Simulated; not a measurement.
# How far is this AlB₂N₃ from the hull?

All numbers below come from DFT PBE, scalar-relativistic, plane waves, PAW. Settings: cutoff 420 eV, Γ-centred meshes spaced at most about 0.3 Å⁻¹ (2π included), Gaussian smearing. No spin polarisation.

The zero of energy is the elements' standard structures at the same level (N₂ as a molecule); no fitted shifts are applied.

Temperature and zero-point effects are left out. Weakly bound directions are ill-defined at this level, which has no dispersion term (AlB2N3 C2, BN P6_3/mmc).

The competitors are the elements and 6 reference phases of this chemical system (from databases or known types, among them AlBN2, AlN, B13N2, BN), relaxed at the same level; other known phases may be missing.

The candidate was reached from: B/Al ordered on a cell of BN.

```cif
data_structure
_symmetry_space_group_name_H-M 'C2'
_symmetry_Int_Tables_number 5
_cell_length_a 8.1533
_cell_length_b 4.6951
_cell_length_c 4.0884
_cell_angle_alpha 90.000
_cell_angle_beta 113.043
_cell_angle_gamma 90.000
_cell_volume 144.02
loop_
_atom_site_label
_atom_site_type_symbol
_atom_site_symmetry_multiplicity
_atom_site_Wyckoff_symbol
_atom_site_fract_x
_atom_site_fract_y
_atom_site_fract_z
_atom_site_occupancy
Al1 Al 2 a 0.00000 0.33278 0.00000 1
B1 B 4 c 0.66621 0.33323 0.99898 1
N1 N 2 a 0.00000 0.71491 0.00000 1
N2 N 4 c 0.68933 0.64288 0.99193 1
```

Q: Is it stable, and against what?

A: Not stable. Its formation energy is -1.001 eV/atom. The lowest competing mixture at this composition is this:

```tsv
phase	space group	source	share of atoms	ΔE_f (eV/atom)
AlN	P6_3mc (No. 186)	COD	0.3333	-1.368
BN	P6_3/mmc (No. 194)	Materials Project	0.6667	-1.252
```

The mixture lies at -1.291 eV/atom, and the candidate lies 0.29 eV/atom above it. The candidate matches no cell in the subsets of the Crystallography Open Database and the Materials Project at hand. The margin is far too high for a likely synthesis. Shaken at random and relaxed again it fell by 54 meV/atom, so it probably isn't a firm minimum.
